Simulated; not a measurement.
NbSiB:
```xyz
6
Lattice="1.6493 -6.7618 0.0000 1.6493 6.7618 0.0000 0.0000 0.0000 3.1865" Properties=species:S:1:pos:R:3 pbc="T T T"
Si     1.6493    -2.7336     0.7966
Si     1.6493     2.7336     2.3899
B      1.6493     0.4386     2.3899
B      1.6493    -0.4386     0.7966
Nb     1.6493     5.4419     2.3899
Nb     1.6493    -5.4419     0.7966
```

Relaxed with PBE. Special points in fractions of this cell's reciprocal vectors: Γ (0.000, 0.000, 0.000); Y (-0.500, 0.500, 0.000); C0 (-0.265, 0.735, 0.000); Σ0 (0.265, 0.265, 0.000); Z (0.000, 0.000, 0.500); A0 (0.265, 0.265, 0.500); E0 (-0.265, 0.735, 0.500); T (-0.500, 0.500, 0.500); S (0.000, 0.500, 0.000); R (0.000, 0.500, 0.500).

Task: List the band energies nearest the Fermi level at these points for the unnamed program at the PBE level (PAW).

Result: In eV from the Fermi level; about four levels below and three above (degenerate sets whole), none deeper than 8.9 eV; points with the same levels are listed once.

```tsv
k	below	above
Γ	-2.93 -2.50 -2.09 -1.28	1.04 1.12 1.27
Y	-3.22 -1.73 -1.37 -1.21	0.29 0.80 1.06
C0	-2.20 -1.51 -1.42 -0.30	1.24 1.64 1.85
Z	-3.49 -3.49 -2.94 -2.94	0.19 0.19 0.34 0.34
A0	-3.56 -3.56 -2.00 -2.00	1.93 1.93 3.07 3.07
T	-3.38 -3.38 -0.45 -0.45	0.44 0.44 2.36 2.36
S	-2.12 -1.51 -1.40 -0.30	1.00 1.55 2.01
R	-3.49 -3.49 -1.97 -1.97	1.92 1.92 3.05 3.05
```

Space group Cmcm. The start of the workflow was typed in or built on a structure type; neither database checked (COD, Materials Project) lists it. Whether it is the stable phase at ambient conditions was not checked. Symmetry was held in the PBE relaxation; its stability against distortions is not shown here. The run is not spin-polarised. Scalar-relativistic: spin–orbit coupling is off unless named, which matters more the heavier the elements.

Potentials: the earlier of the program's two PAW sets.
